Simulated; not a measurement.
Input:

TiPbO3:
```xyz
5
Lattice="3.8551 0.0000 0.0000 0.0000 3.8551 0.0000 0.0000 0.0000 4.0538" Properties=species:S:1:pos:R:3 pbc="T T T"
Ti     1.9276     1.9276     2.3206
Pb     0.0000     0.0000     0.4308
O      0.0000     1.9276     2.0275
O      1.9276     0.0000     2.0275
O      1.9276     1.9276     0.0453
```

This is the LDA-relaxed structure. x, y and z are the axes in which the lattice vectors are written.

All from LDA in a plane-wave PAW code, unless another level is named. Estimate the piezoelectric stress constants (proper, relaxed ions, C/m²).

e15 = e24 = 6.42, e31 = e32 = 1.87, e33 = 5.17.

What about the Hill bulk and shear moduli?

116 and 62.0 GPa.

What about the elastic constants (relaxed ions, GPa)?

C11 = 287, C12 = 117, C13 = 90.5, C33 = 92.3, C44 = 62.5, C66 = 105.

Space group P4mm. The LDA relaxation kept the symmetry of its start. The run is not spin-polarised. Signs of piezoelectric constants follow the polarity of the cell as given. Scalar-relativistic: spin–orbit coupling is off unless named, which matters more the heavier the elements.

Potentials: the earlier of the program's two PAW sets. The files were generated under PBE; for other functionals the program regenerates the frozen cores, and for LDA and PBEsol the local potential too.
